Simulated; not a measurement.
Stress against strain in ScZn

```yaml
crystal:
  lattice:
    - [3.35000, 0.00000, 0.00000]
    - [0.00000, 3.35000, 0.00000]
    - [0.00000, 0.00000, 3.35000]
  atoms:
    - { symbol: Sc, position: [0.00000, 0.00000, 0.00000] }
    - { symbol: Zn, position: [0.50000, 0.50000, 0.50000] }
```

Atoms are numbered in the order listed.

Conventional cell: a = 3.350 Å, b = 3.350 Å, c = 3.350 Å, α = 90.00°, β = 90.00°, γ = 90.00°. Sc (atom 1) has 8 Zn at 2.90 Å as nearest neighbours. Around Zn (atom 2) lie 8 Sc at 2.90 Å.

The cell comes from COD entry 1527719, which wasn't checked; take it as a given geometry.

Spin polarisation is left out, and whether a magnetic state lies lower isn't shown here.

Method: DFT, PBEsol, all-electron LAPW, scalar-relativistic.

Numerical set-up: a Γ-centred 10×10×10 k mesh, Fermi–Dirac smearing of 0.03 eV, basis error target 0.5 meV/atom, no spin polarisation.

The strain is applied along the Cartesian axes of the cell as listed (the other components stay zero). Fractional coordinates are held (clamped ions).

σ is the change of stress from the unstrained cell, whose pressure is -3.31 GPa (positive in compression); in σ tension is positive, so slopes are stress–strain coefficients at that pressure. In a metal the k mesh adds noise.

Only quantities that a quadratic follows smoothly over the whole series are listed; rougher ones are left out.

| εzz | σzz (GPa) | σxx (GPa) |
| --- | --- | --- |
| -0.0200 | -2.19 | -1.10 |
| 0.0000 | 0.00 | 0.00 |
| 0.0100 | 1.05 | 0.49 |
| 0.0200 | 2.02 | 0.96 |

Task: Fit the series and read off the stiffness at zero strain.

Result: Least-squares fits y = p0 + p1 x + p2 x² to the rows give σzz (GPa): p1 = 105, p2 = -230; σxx (GPa): p1 = 51.4, p2 = -170. So C11 = 105 GPa and C12 = 51 GPa, which gives B = (C11 + 2 C12)/3 = 69 GPa.

Task: One run, at εzz = -0.0100, is withheld. Predict its row.

Result: The fits give -1.07, -0.53; the run gave -1.09, -0.52.

Time and hardware: 5 timed runs behind this (inputs of 2 atoms) needed 8.7 to 31 s of wall time each (median 26 s), on one thread of Arm Neoverse V1 or Intel Xeon 6975P-C (Granite Rapids). Launch command: `dft run input.yaml --threads 1 --pin off --max-ram 3072MiB --backend cpu --events-out ev --progress --plain --runs-dir out`. The hosts were shared, so the times are rough. The program was a development build.
